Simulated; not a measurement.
K2LiGaF6 in space group Fm-3m (No. 225; K on 8c, Li on 4b, Ga on 4a, F on 24e) at seven volumes, PBEsol in a plane-wave PAW code, atoms relaxed in a fixed cubic cell at each. One row is withheld.

| V (Å³/atom) | P (GPa) | gap on the k-mesh (eV) |
|---|---|---|
| 11.433 | ? | ? |
| 11.809 | 3.74 | 6.75 |
| 12.186 | 1.68 | 6.58 |
| 12.563 | -0.01 | 6.43 |
| 12.940 | -1.39 | 6.29 |
| 13.317 | -2.52 | 6.17 |
| 13.694 | -3.49 | 6.04 |

### Question
Fit the shown pressures and predict the withheld one.

### Answer
P = (3/2)B₀(x^(7/2) − x^(5/2))[1 + (3/4)(B′ − 4)(x − 1)] with x = (V₀/V)^(2/3). Least squares on the six rows gives V₀ = 12.563 Å³/atom, B₀ = 51.0 GPa, B′ = 5.45. At V = 11.433, x = 1.0649 and P = 6.21 GPa. The run itself gave 6.18 GPa.

### Question
Do the same for the gap.

### Answer
A parabola in y = ln(V/V₀) gives E_g = 6.43 + (-4.9)y + (4)y² eV; at y = -0.0943 that is 6.93 eV. The run gave 6.93 eV.

The first step of the workflow began from a Materials Project structure, measured or hypothetical; the Crystallography Open Database copy checked does not list it. Whether it is the stable phase at ambient conditions was not checked. Symmetry was held in the PBEsol relaxation; whether a distortion lowers the energy is not shown. Spin–orbit coupling is left out wherever it is not named.

Potentials: the later of the program's two PAW sets.
